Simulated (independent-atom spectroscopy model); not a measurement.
Photoelectron survey of YTh₉O₂₀

Material: YTh₉O₂₀, density 9.532 g/cm³ (from a DFT-relaxed cell). Simulated without chemical shifts from Dirac-Slater cross sections, dipole angular factors and TPP-2M paths; analyser transmission is flat. The TPP-2M gap parameter is set to 0, which shortens the paths if the solid is an insulator. Listed are full shells bound by more than 14 eV, with kinetic energy above 150 eV and area above 1 % of the strongest (a doublet is listed only if both partners pass the cuts on binding and kinetic energy, and then whole if its stronger partner passes 1 %); Auger lines and the 2s levels of N, O and F are left out, and shallow levels are bands in real solids.

Input settings:

```yaml
task: "xps"
elements: ["Y", "Th", "O"]
counts: [1, 9, 20]
density: 9.532   # g/cm^3
photon_energy: 1486.7   # eV
source_analyser_angle: 45   # deg
valence_electrons: 159
tpp_gap_parameter: 0.0   # eV
```

Conditions: photon energy 1486.7 eV, 45° between source and analyser.

| binding energy (eV) | assignment | relative intensity |
| --- | --- | --- |
| 16.6 | Th 6p3/2 | 1.8 |
| 24.5 | Th 6p1/2 | 0.62 |
| 85.4 | Th 5d5/2 | 15.0 |
| 92.5 | Th 5d3/2 | 10.5 |
| 155.8 | Y 3d5/2 | 1.8 |
| 157.7 | Y 3d3/2 | 1.2 |
| 182.0 | Th 5p3/2 | 9.2 |
| 229.0 | Th 5p1/2 | 2.8 |
| 290.0 | Th 5s | 2.8 |
| 298.8 | Y 3p3/2 | 2.1 |
| 310.6 | Y 3p1/2 | 1.1 |
| 333.1 | Th 4f7/2 | 100.0 |
| 342.4 | Th 4f5/2 | 78.1 |
| 532.0 | O 1s | 20.7 |
| 675.2 | Th 4d5/2 | 54.2 |
| 712.1 | Th 4d3/2 | 36.1 |
| 966.4 | Th 4p3/2 | 18.7 |
| 1168.0 | Th 4p1/2 | 3.4 |
| 1330.0 | Th 4s | 2.3 |

Question: How do the shares of the listed intensity compare with the atomic fractions?

Answer: Th: 92.6 % of the intensity, 30.0 % of the atoms; O: 5.7 % of the intensity, 66.7 % of the atoms; Y: 1.7 % of the intensity, 3.3 % of the atoms. Subshell cross sections and mean free paths differ from peak to peak.
